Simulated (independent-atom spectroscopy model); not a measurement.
**X-ray reflectivity of Au / MgF₂ / Si₃N₄ / InP**

Simulated: specular X-ray reflectivity by Parratt recursion with Névot-Croce roughness and Henke factors; no beam divergence or background; θ is the grazing angle of incidence, not 2θ. Photon energy 8047.8 eV; layers from the top.

| layer | density (g/cm³) | thickness (nm) | roughness of its top (nm) |
| --- | --- | --- | --- |
| Au | 17.52 | 11.8 | 0.89 |
| MgF₂ | 2.86 | 8.5 | 0.8 |
| Si₃N₄ | 3.14 | 2.77 | 0.8 |
| InP | 4.81 | substrate | 0.92 |

```csv
θ (°),log₁₀ R
0.09,-0.02
0.13,-0.03
0.17,-0.03
0.21,-0.04
0.25,-0.05
0.29,-0.07
0.33,-0.08
0.37,-0.10
0.41,-0.12
0.45,-0.16
0.49,-0.23
0.53,-0.36
0.57,-0.61
0.61,-1.14
0.65,-1.92
0.69,-1.58
0.73,-1.42
0.77,-1.50
0.81,-1.74
0.85,-2.14
0.89,-2.81
0.93,-3.40
0.97,-2.75
1.01,-2.49
1.05,-2.46
1.09,-2.59
1.13,-2.85
1.17,-3.25
1.21,-3.92
1.25,-4.95
1.29,-3.98
1.33,-3.59
1.37,-3.48
1.41,-3.53
1.45,-3.73
1.49,-4.07
1.53,-4.61
1.57,-5.69
1.61,-5.72
1.65,-4.95
1.69,-4.67
1.73,-4.59
1.77,-4.65
1.81,-4.85
1.85,-5.19
1.89,-5.77
1.93,-6.92
1.97,-6.56
2.01,-6.03
2.05,-5.84
2.09,-5.81
2.13,-5.88
2.17,-6.07
2.21,-6.38
2.25,-6.86
2.29,-7.55
2.33,-7.59
2.37,-7.23
2.41,-7.08
2.45,-7.07
```

The reflectivity stays below one half from 0.53° on. Away from its ends the grid shows 6 minima deeper than 0.02 in log₁₀ R, and log₁₀ R is -7.1 at 2.45°.
